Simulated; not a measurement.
NaAuO₂:
```
CELL_PARAMETERS angstrom
      1.71052    -5.52616     0.00000
      1.71052     5.52616     0.00000
      0.00000     0.00000     5.82619
ATOMIC_POSITIONS crystal
  Na 0.28245 0.71755 0.25000
  Na 0.71755 0.28245 0.75000
  Au 0.99639 0.00361 0.75000
  Au 0.00361 0.99639 0.25000
  O  0.87807 0.12193 0.49266
  O  0.12193 0.87807 0.50734
  O  0.12193 0.87807 0.99266
  O  0.87807 0.12193 0.00734
```

Tensor components refer to the Cartesian frame of this cell.

### Question
Give the high-frequency dielectric tensor and the Born effective charge tensors of the independent atoms from DFPT, LDA (plane waves, PAW).

### Answer

ε∞:
```
3.24  0.00  0.00
0.00  3.64  0.00
0.00  0.00  6.14
```
Z* of atom 1 (Na), rows: field, columns: displacement, in e:
```
1.02  0.00  0.00
0.00  1.55  0.00
0.00  0.00  1.06
```
Z* of atom 3 (Au), rows: field, columns: displacement, in e:
```
0.24  0.00  0.00
0.00  1.21  0.00
0.00  0.00  4.50
```
Z* of atom 5 (O), rows: field, columns: displacement, in e:
```
-0.63   0.00   0.00
 0.00  -1.38   0.05
 0.00  -0.10  -2.78
```

Space group Cmcm. The workflow started from a Materials Project entry (that database holds measured and hypothetical structures alike); the Crystallography Open Database copy checked does not list it. Whether it is the stable phase at ambient conditions was not checked. The cell was relaxed with LDA under the symmetry of its start; phonons on a q-mesh show no instability. Scalar-relativistic: spin–orbit coupling is off unless named, which matters more the heavier the elements.

Potentials: the later of the program's two PAW sets.
